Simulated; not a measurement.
A plane-wave DFT run (scalar-relativistic PAW potentials unless the input names others): input and command.

```yaml
crystal:
  lattice:
    - [0.0, 3.4800140899, 3.4800140899]
    - [3.4800140899, 0.0, 3.4800140899]
    - [3.4800140899, 3.4800140899, 0.0]
  atoms:
    - { symbol: Ga, position: [0.5, 0.5, 0.5] }
    - { symbol: Ga, position: [0.25, 0.25, 0.25] }
    - { symbol: Ga, position: [0.75, 0.75, 0.75] }
    - { symbol: Sb, position: [0.0, 0.0, 0.0] }
basis:
  ecutwfc: 500
kpoints:
  mp_grid: { grid: [12, 12, 12] }
hamiltonian:
  xc: r2scan
scf:
  occupations: { method: fermi_dirac, width: 1.0 }
  max_iter: 60
output:
  forces: true
  eigenvalues: true
  stress: true
relax:
  adjacent_minimum: "off"
  f_tol: 0.01
  max_steps: 80
  cell: { stress_tol: 0.05 }
```

```bash
dft run input.yaml --threads 1 --pin off --max-ram 3072MiB --backend cpu --events-out ev --progress --plain --runs-dir out
```

Abridged log:
```
The last accepted step is kept in <dir> (removed where the run ends without a failure and the disk answers)
band count auto-derived: 48 (N_el = 54.0; filled up to band 27; 33 by the electrons, moments and atoms)
Pseudopotentials: kind: paw
Pseudopotential: Ga, paw, valence charge 13, recommended cutoff 500 eV (meta_gga)
Pseudopotential: Sb, paw, valence charge 15, recommended cutoff 500 eV (meta_gga)
Functional definition: r2SCAN
Crystal: 4 atoms, lattice volume = 84.289 Å³
Basis set: ecut = 500 eV, 2109 PW (Γ), exchange–correlation on 144×144×144 points (64 copies of the dense FFT grid, shifted against one another)
Bands: 48, of which v1, the nominal top of the filled ones, is band 27 counted from 1 (26 counted from 0)
Symmetry: 48 space group operations
Space group: Fm-3m (ITA 225), of the structure as read, at distance tolerance 4.4e-5 Å
k-points: 72 of 1728
Initial density: superposition of atomic densities (neutral atoms: chi_scale 0, normalization atom), corrected by the library's trained network
Initial wavefunctions: pseudopotential atomic-orbital guess
Functional: x = r2scan, c = r2scan; τ floored in thin density (d = 2e-4 eV/Å³)
SCF iter   1: F=—  HF=-17871.817682 eV  |F-HF|=—  |Δ(HF+E_count)|=         —  Δρ=1.10e-2  dr2=4.25e-2  dr2_τ=1.50e-3  ethr=1.77e-3  ⟨swp⟩=10.2  Hψ=17045  notcnv=0
SCF iter   2: F=—  HF=-17871.854059 eV  |F-HF|=—  |Δ(HF+E_count)|=   3.64e-2  Δρ=3.22e-3  dr2=4.29e-3  dr2_τ=9.30e-5  ethr=7.87e-5  ⟨swp⟩=2.0  Hψ=5768  notcnv=0
SCF iter   3: F=—  HF=-17871.854642 eV  |F-HF|=—  |Δ(HF+E_count)|=   5.83e-4  Δρ=2.41e-3  dr2=2.56e-3  dr2_τ=2.19e-5  ethr=7.95e-6  ⟨swp⟩=2.0  Hψ=4864  notcnv=0
SCF iter   4: F=—  HF=-17871.855128 eV  |F-HF|=—  |Δ(HF+E_count)|=   4.86e-4  Δρ=3.84e-4  dr2=1.94e-4  dr2_τ=1.49e-6  ethr=4.74e-6  ⟨swp⟩=2.0  Hψ=4057  notcnv=0
SCF iter   5: F=—  HF=-17871.855252 eV  |F-HF|=—  |Δ(HF+E_count)|=   1.24e-4  Δρ=1.94e-4  dr2=2.29e-5  dr2_τ=4.39e-7  ethr=3.59e-7  ⟨swp⟩=2.2  Hψ=5231  notcnv=0
SCF iter   6: F=—  HF=-17871.855268 eV  |F-HF|=—  |Δ(HF+E_count)|=   1.60e-5  Δρ=8.93e-5  dr2=5.88e-6  dr2_τ=1.35e-7  ethr=4.24e-8  ⟨swp⟩=2.0  Hψ=5188  notcnv=0
SCF iter   7: F=—  HF=-17871.855271 eV  |F-HF|=—  |Δ(HF+E_count)|=   3.21e-6  Δρ=3.77e-5  dr2=1.19e-6  dr2_τ=5.94e-9  ethr=1.09e-8  ⟨swp⟩=2.0  Hψ=5191  notcnv=0
SCF iter   8: F=—  HF=-17871.855273 eV  |F-HF|=—  |Δ(HF+E_count)|=   1.92e-6  Δρ=1.12e-5  dr2=1.41e-7  dr2_τ=8.98e-10  ethr=2.20e-9  ⟨swp⟩=2.0  Hψ=4877  notcnv=0
   ...
SCF iter   5: F=-17871.929121 eV  HF=-17871.929121 eV  |F-HF|=7.17e-9  |Δ(HF+E_count)|=   3.02e-8  Δρ=3.59e-6  dr2=1.72e-8  dr2_τ=1.52e-10  ethr=5.66e-11  ⟨swp⟩=4.5  Hψ=14467  notcnv=0
SCF 3 converged in 5 iterations: F = -17871.929121 eV  dr2 = 1.72e-8
relax step   3: F+E_penalty+E_count = -17871.92912098 eV  Δ(F+E_penalty+E_count) = -3.475e-5 eV  max|allowed force component| = 5.898e-17 eV/Å  Δτ_max = 0.0000 Å  P = +0.019 GPa  Ω = 91.789 Å³  energy of the carried Pulay correction = -2.080e-3 eV  (5 SCF iters, dr2 threshold 3.06e-8 eV, accepted)
Basis set: ecut = 500 eV, 2277 PW (Γ), exchange–correlation on 160×160×160 points (64 copies of the dense FFT grid, shifted against one another)
Initial wavefunctions: pseudopotential atomic-orbital guess (no wavefunctions were taken with the density)
SCF iter   1: F=—  HF=-17871.930561 eV  |F-HF|=—  |Δ(HF+E_count)|=         —  Δρ=3.30e-4  dr2=6.57e-6  dr2_τ=3.16e-6  ethr=7.04e-7  ⟨swp⟩=2.8  Hψ=24090  notcnv=0
SCF iter   2: F=—  HF=-17871.931394 eV  |F-HF|=—  |Δ(HF+E_count)|=   8.33e-4  Δρ=1.90e-4  dr2=5.69e-6  dr2_τ=5.13e-6  ethr=1.22e-8  ⟨swp⟩=2.0  Hψ=5750  notcnv=0
SCF iter   3: F=—  HF=-17871.931700 eV  |F-HF|=—  |Δ(HF+E_count)|=   3.06e-4  Δρ=4.45e-5  dr2=3.00e-7  dr2_τ=2.88e-7  ethr=1.05e-8  ⟨swp⟩=2.0  Hψ=5512  notcnv=0
SCF iter   4: F=—  HF=-17871.931716 eV  |F-HF|=—  |Δ(HF+E_count)|=   1.60e-5  Δρ=1.22e-5  dr2=3.35e-8  dr2_τ=1.95e-8  ethr=5.56e-10  ⟨swp⟩=2.0  Hψ=5765  notcnv=0
SCF iter   5: F=—  HF=-17871.931717 eV  |F-HF|=—  |Δ(HF+E_count)|=   1.19e-6  Δρ=2.45e-6  dr2=1.44e-9  dr2_τ=1.97e-10  ethr=6.20e-11  ⟨swp⟩=2.5  Hψ=5752  notcnv=0
SCF iter   6: F=—  HF=-17871.931717 eV  |F-HF|=—  |Δ(HF+E_count)|=   1.14e-8  Δρ=6.34e-7  dr2=1.74e-10  dr2_τ=1.91e-11  ethr=2.66e-12  ⟨swp⟩=3.0  Hψ=6144  notcnv=0
SCF iter   7: F=-17871.931717 eV  HF=-17871.931717 eV  |F-HF|=5.82e-11  |Δ(HF+E_count)|=   1.60e-9  Δρ=1.80e-7  dr2=2.23e-11  dr2_τ=1.90e-13  ethr=1.00e-12  ⟨swp⟩=9.4  Hψ=14902  notcnv=0
SCF 4 converged in 7 iterations: F = -17871.931717 eV  dr2 = 2.23e-11
SCF converged after 7 iterations
Free energy (F): -17871.931717 eV
Harris-Foulkes:  -17871.931717 eV  (|F-HF|=5.82e-11)
Internal energy: -17865.908058 eV  (E = F + TS)
E sigma→0 (E₀):  -17868.919887 eV
Entropy (-TS):   -6.023659 eV (-1505.915 meV/atom)
Fermi energy:    8.923208 eV
--- Forces (eV/Å), atoms counted from 1 ---
  atom   1  Ga     0.00000000     0.00000000     0.00000000
  atom   2  Ga     0.00000000     0.00000000     0.00000000
  atom   3  Ga     0.00000000     0.00000000     0.00000000
  atom   4  Sb     0.00000000     0.00000000     0.00000000
--- Stress (GPa, compression-positive) ---
        0.039747       0.000000       0.000000
        0.000000       0.039747       0.000000
        0.000000       0.000000       0.039747
  P = ⅓ Tr σ = 0.0397 GPa (0.397 kbar)
--- Relaxed structure (3 steps of the walk, 3 accepted, 1 SCFs on fresh bases) ---
  F+E_penalty+E_count = -17871.93171685 eV   max|allowed force component| = 6.245e-17 eV/Å   (the final SCF, on the basis selected at the relaxed cell)
  cell:  # Å, volume = 91.7894 Å³
    - [0.0, 3.58031159, 3.58031159]
    - [3.58031159, 0.0, 3.58031159]
    - [3.58031159, 3.58031159, 0.0]
  atoms:
    - { symbol: Ga, position: [0.5, 0.5, 0.5] }
    - { symbol: Ga, position: [0.25, 0.25, 0.25] }
    - { symbol: Ga, position: [0.75000000, 0.75000000, 0.75000000] }
    - { symbol: Sb, position: [0.0, 0.0, 0.0] }
```

**Question.** What should be changed?

**Answer.** The fault is a smearing of electronvolts (scf.occupations: {"method": "gaussian", "width": 0.1} → {"method": "fermi_dirac", "width": 1.0}, the first being the value of the sound run). Setting it back cures it. The run converged all the same, with an energy at zero smearing 10.86 meV/atom above the reference's, a relaxed volume of 22.95 Å³/atom, pressure 0.04 GPa, largest force 0.000 eV/Å, no gap on the mesh, so convergence alone doesn't show that an input is right. A reference run from the same start on usual settings converged, and the end of its own relaxation has a relaxed volume of 21.07 Å³/atom, pressure -0.03 GPa, largest force 0.000 eV/Å, no gap on the mesh.

It took 61 s on 1 thread of Intel(R) Xeon(R) 6975P-C (Granite Rapids) (shared host), peak memory 0.84 GiB.